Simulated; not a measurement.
A starting guess for Sr:

```xyz
1
Lattice="0.0000 3.0400 3.0400 3.0400 0.0000 3.0400 3.0400 3.0400 0.0000" Properties=species:S:1:pos:R:3 pbc="T T T"
Sr     0.0000     0.0000     0.0000
```

Question: What pressure does LDA in a plane-wave PAW code find here?

Answer: -1.6 GPa.

Question: Cell and atoms are relaxed under the start's symmetry. What changes?

Answer: The volume shrinks by 13.0 % and the energy changes by -41 meV/atom; space group Fm-3m. Structure at the end of this first relaxation, on a coarse k-mesh:
```xyz
1
Lattice="0.0000 2.9026 2.9026 2.9026 0.0000 2.9026 2.9026 2.9026 0.0000" Properties=species:S:1:pos:R:3 pbc="T T T"
Sr     0.0000     0.0000     0.0000
```

The LDA relaxation kept the symmetry of its start.

Potentials: the later of the program's two PAW sets.
